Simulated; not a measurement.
Au in Fd-3m

Space group Fd-3m, origin choice 1 (No. 227); a = b = c = 6.1644 Å, α = β = γ = 90.00°

```json
[
 {"atom": "Au", "site": "8a", "symmetry": "-43m", "x": "0.0000", "y": "0.0000", "z": "0.0000"}
]
```

Q: How many optical modes are there at Γ, of which symmetry, and which show in IR and Raman spectra?

A: Point group m-3m, 2 atoms in the primitive cell, 6 modes. Γ = T2g + T1u. Acoustic: T1u. IR active: none. Raman active: T2g. Silent: none. (Labels as in phonopy's character tables, standard setting.)

Q: State what symmetry allows for the dielectric, piezoelectric and elastic tensors.

A: 
| Item | Value |
|---|---|
| Point group | m-3m |
| Centre of inversion | yes |
| Chiral (Sohncke) group | no |
| Spontaneous polarisation | forbidden |
| Dielectric tensor | 1 independent; non-zero ε11, ε22, ε33 |
| Piezoelectric tensor | all zero |
| Elastic tensor | 3 independent; non-zero C11, C12, C13, C22, C23, C33, C44, C55, C66 |

(Cartesian frame: a along x, b in the xy plane; Voigt indices.)

Relaxed structure: PBE, not spin-polarised, no dispersion term. The cell is a decorated prototype, which may or may not be a known phase. By spglib and pymatgen, symprec 0.01 Å.
